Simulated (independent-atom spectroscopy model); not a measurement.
Simulated ion backscattering from a thin film (Rutherford cross sections with L'Ecuyer screening, mean atomic weights, no energy loss or resonances); ideal resolution, and atoms about as light as the ion give no peak. Conditions: 0.2 MeV ¹H ions, scattering angle 120°.

Question: Which composition gives this spectrum?

| energy (keV) | relative intensity |
| --- | --- |
| 178.8 | 4.1 |
| 196.3 | 100.0 |

In this model the signal per atom, relative to the largest, is 0.0411 for the peak at 178.8, 1.00 for the peak at 196.3.

A. Dy₃Al
B. Dy₃Al₂
C. DyAl
D. DyAl₃

Answer: C. Assignments: 178.8 Al, 196.3 Dy. Intensity over signal per atom gives Al 4.1/0.0411 ≈ 100, Dy 100.0/1.00 ≈ 100, in the ratio 1 : 1.
